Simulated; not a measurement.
# Profile along the B–B line in AlB2 (space group P6/mmm)

AlB2 (space group P6/mmm)

Space group P6/mmm (No. 191); a = b = 3.0079 Å, c = 3.2898 Å, α = β = 90.00°, γ = 120.00°

```csv
atom,site,symmetry,x,y,z
Al,1a,6/mmm,0.0000,0.0000,0.0000
B,2d,-6m2,0.3333,0.6667,0.5000
```

Fields along a shortest B–B line of a (0001) plane (1.74 Å), from B to B, interpolated on the slice's grid (step about 0.2 Å). All values below come from PBE (plane waves to 420 eV, PAW, scalar-relativistic). k mesh 18×18×14. These are valence fields of a PAW run, semicore shells included where kept as valence: close to a nucleus they are smooth pseudo fields. AlB2 was relaxed with its symmetry unable to fall.

| distance from B (Å) | valence electron density (e/Å³) | electron localisation function |
|---|---|---|
| 0.00 | 0.25 | x |
| 0.09 | 0.29 | x |
| 0.17 | 0.40 | x |
| 0.26 | 0.57 | x |
| 0.35 | 0.74 | 0.22 |
| 0.43 | 0.84 | 0.45 |
| 0.52 | 0.89 | 0.65 |
| 0.61 | 0.90 | 0.79 |
| 0.70 | 0.88 | 0.86 |
| 0.78 | 0.86 | 0.89 |
| 0.87 | 0.86 | 0.89 |
| 0.96 | 0.86 | 0.89 |
| 1.04 | 0.88 | 0.86 |
| 1.13 | 0.89 | 0.79 |
| 1.22 | 0.89 | 0.66 |
| 1.30 | 0.84 | 0.44 |
| 1.39 | 0.73 | 0.21 |
| 1.48 | 0.57 | x |
| 1.57 | 0.41 | x |
| 1.65 | 0.28 | x |
| 1.74 | 0.23 | x |

x: too close to a nucleus for the ELF to mean much.

Density on the B–B line (1.74 Å) at its midpoint: 0.86 e/Å³. ELF at that point: 0.9. ELF maximum in the middle third of the B–B line: 0.89, 0.9 Å from B.
